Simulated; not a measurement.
ThIr2, relaxed from a MoPt2-type start to space group I4/mmm (read at 0.02 Å)

The computed numbers are results of PBEsol, scalar-relativistic (no spin polarisation) in a plane-wave PAW code at 420 eV, Γ-centred 12×12×12 mesh, 0.05 eV Gaussian smearing; PAW files: the program's generated set soft_2.

```cif
data_structure
_symmetry_space_group_name_H-M 'P 1'
_symmetry_Int_Tables_number 1
_cell_length_a 4.9868
_cell_length_b 4.9868
_cell_length_c 4.9868
_cell_angle_alpha 136.950
_cell_angle_beta 136.950
_cell_angle_gamma 62.516
_cell_volume 57.09
loop_
_atom_site_label
_atom_site_type_symbol
_atom_site_fract_x
_atom_site_fract_y
_atom_site_fract_z
_atom_site_occupancy
Th1 Th 0.00000 0.00000 0.00000 1
Ir1 Ir 0.66942 0.66942 0.00000 1
Ir2 Ir 0.33058 0.33058 0.00000 1
```

This is a trial structure; measured cells of the compound in the Crystallography Open Database are in space group Fd-3m.

Cell and atoms are those of this level's equilibrium.

Path: Γ–X–P–N–Γ–M–S | S0–Γ | X–R | G–M, with Γ = (0.000, 0.000, 0.000), X = (0.000, 0.000, 0.500), P = (0.250, 0.250, 0.250), N = (0.000, 0.500, 0.000), M = (0.500, 0.500, -0.500), S = (0.296, 0.704, -0.296), S0 = (-0.296, 0.296, 0.296), R = (-0.092, 0.092, 0.500), G = (0.500, 0.500, -0.092) in reciprocal vectors of the calculation's cell.

Question: Is it a metal or an insulator, and if it has a gap, where are the band edges on this path?

Answer: A metal: bands cross the Fermi level.

Bands as a text map, energy in eV from the Fermi level (dashes), each leg drawn with the same width:
```
  3.71 |  ************   **********   **  *  *** *   ****   ****      ****   
  3.43 |****   ****************   ****   *      ***** * ***************      
  3.14 |*   *** *********      ***  **    ****  ***** *** **     ************
  2.86 | *   ***             *** ***  ****   ****    *  **  *****     * *    
  2.57 |* ***               **************   **       ******       ***   **  
  2.29 | **    *          ***          *  *** *             *******  *  *  **
  2.00 |        **       * *    *                                 ***    *   
  1.71 |   *      *     *             *        *     *          **           
  1.43 |     ***********  *      *   *                *     ****             
  1.14 |*****       *             ***           *   **** ***                 
  0.86 |             *   *                        ***  **                    
  0.57 |   * *        ***     ****              ****    *              **    
  0.29 |  * **       *   *****            ******                     **  ****
  0.00 |---**-*----**----****-----*-----**-------*-------*--------***----*---
 -0.29 | **  *    *     *    ******* ***      ************     ***    ***    
 -0.57 |**   ***********    **     ****      * ******     ************  * *  
 -0.86 |    ****************  *        ******** *******     ******    ** * **
 -1.14 |***** *         ****   *    *       * ***   ** *****     ***** *  *  
 -1.43 |  *  *************  *** **** ******* * *      *     ***********    **
 -1.71 |*******    **     **   *  *** *  ******      ***  **   ******      **
 -2.00 |**  *        ***  * ****** *** **     *       ******         **   *  
 -2.29 | * *     **************   *   * *               **             ***   
 -2.57 |  *   ******   *   **     *    *     *         **   ********** ***   
 -2.86 |  **** ***      *    ******   * *** *         ****  ************* ** 
 -3.14 |***   ******     *   **  *************      **** *******      * *****
 -3.43 |  *  **    *****  ***   * *       *   **  ** **  *      ***          
 -3.71 |   ** *******   ******** *    *    **  *******  *   ************   **
 -4.00 |  ****       ***     ****            ** *      *             *  ***  
        Γ      X      P      N      Γ      M      SS       ΓX      RG       M
```

Spin–orbit coupling, which matters for such heavy elements, is left out.

Run time: the PBEsol single point behind this (3 atoms in its input) needed 28 s (wall time) on 4 threads (processor not recorded). The program was a development build.
